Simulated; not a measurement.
Q: MgSe (wurtzite, P6_3mc) is relaxed with DFT-r²SCAN with PAW potentials. What lattice parameters of the conventional cell result?

A: a = 4.223 Å, c = 6.815 Å.

Q: Give the free coordinates with the occupied sites.

A: In one choice of origin and axes:

| atom | site | symmetry | x | y | z |
|---|---|---|---|---|---|
| Mg | 2b | 3m. | 0.6667 | 0.3333 | 0.4981 |
| Se | 2b | 3m. | 0.3333 | 0.6667 | 0.3769 |

Q: Is it a metal or does it have a gap at this level?

A: A gap of 3.35 eV, direct.

The first step of the workflow began from a Materials Project structure, measured or hypothetical; the Crystallography Open Database copy checked does not list it. COD files the formula under space group No. 225. Its standing as an ambient phase is unchecked. The r²SCAN relaxation kept the symmetry of its start; its stability against distortions is not shown here. Spin–orbit coupling is left out wherever it is not named.

Potentials: the earlier of the program's two PAW sets.
